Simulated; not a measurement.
GaP (zinc blende, F-43m) under volume change, LDA (plane waves, PAW), scaled uniformly.

```tsv
V (Å³/atom)	E − E(relaxed) (meV/atom)	P (GPa)	gap on the k-mesh (eV)
17.826	52.9	10.47	1.19
18.414	22.2	6.40	1.26
19.002	5.2	2.94	1.33
19.589	0.0	0.00	1.39
20.177	4.7	-2.50	1.44
20.765	17.8	-4.61	1.40
21.352	38.1	-6.40	1.17
```

What does a third-order Birch–Murnaghan fit give for V₀, B₀ and B′?

V₀ = 19.59 Å³/atom, B₀ = 90.0 GPa, B′ = 4.5.

Symmetry was held in the LDA relaxation. Scalar-relativistic: spin–orbit coupling is off unless named, which matters more the heavier the elements.

Potentials: the earlier of the program's two PAW sets. The files were generated under PBE; for other functionals the program regenerates the frozen cores, and for LDA and PBEsol the local potential too.
